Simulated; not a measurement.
The relaxed structure here is a generated cell of Be: the first start was made by placing the elements on the sites of a structure type, and the end was not matched to a known phase here, so it may be hypothetical. Known forms of Be include space group No. 194.

The end point of a relaxation of Be. Calculation: PBEsol (plane waves to 420 eV, PAW, scalar-relativistic).

```cif
data_Be
_chemical_formula_sum 'Be1'
_space_group_name_H-M_alt 'P 1'
_space_group_IT_number 1
_cell_length_a 2.22568
_cell_length_b 2.22568
_cell_length_c 2.22568
_cell_angle_alpha 60.000
_cell_angle_beta 60.000
_cell_angle_gamma 60.000
loop_
_space_group_symop_operation_xyz
  'x, y, z'
loop_
_atom_site_label
_atom_site_type_symbol
_atom_site_fract_x
_atom_site_fract_y
_atom_site_fract_z
_atom_site_occupancy
Be1 Be 0.00000 0.00000 0.00000 1
```

Task: Find the space group and the Wyckoff positions (tolerance 0.01 Å).

Result: Space group Fm-3m (No. 225); a = 3.1476 Å, b = 3.1476 Å, c = 3.1476 Å, α = 90.00°, β = 90.00°, γ = 90.00°

```json
[
 {"atom": "Be", "site": "4a", "symmetry": "m-3m", "x": "0.0000", "y": "0.0000", "z": "0.0000"}
]
```

This is the fcc (Cu type).

Task: Give the shortest distances between elements (the closest pairs, up to four, under 3.6 Å).

Result: Be–Be 2.23 Å.

The volume per atom comes out as 7.80 Å³ and the band gap comes out as no gap (metallic). The density of states at the Fermi level is about 0.13 states/eV/atom (0.05 eV Fermi–Dirac broadening, 25×25×25 k-mesh).

No spin polarisation in the result.

The run could not lose the symmetry of its start; a randomly shaken copy of 2 atoms returns to this structure.
